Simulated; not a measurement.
The relaxed structure here is a generated cell of Ba: the first start was made by placing the elements on the sites of a structure type, and the end was not matched to a known phase here, so it may be hypothetical. Known forms of Ba include space group No. 229.

A relaxed structure of Ba. Space group I4₁/amd (No. 141), AFLOW prototype A_tI4_141_a (A5, as in Sn). Calculation: PBE (plane waves to 420 eV, PAW, scalar-relativistic).

```xyz
2
Lattice="-3.8193 3.8193 2.0654 3.8193 -3.8193 2.0654 3.8193 3.8193 -2.0654" Properties=species:S:1:pos:R:3 pbc="T T T"
Ba     0.0000     3.8193     1.0327
Ba     0.0000     0.0000     0.0000
```

```yaml
volume_per_atom: 60.26 Å³
band_gap: no gap (metallic)
Density of states at the Fermi level: about 0.72 states/eV/atom (0.05 eV Fermi–Dirac broadening, 13×13×13 k-mesh)
shortest_distances: Ba–Ba 3.956 Å 
k-mesh: 13×13×13
```

No spin polarisation in the result.

The run could not lose the symmetry of its start: the end is stationary, and may be a saddle point rather than a minimum.

All atoms sit on sites fixed by symmetry, so only the cell could relax.
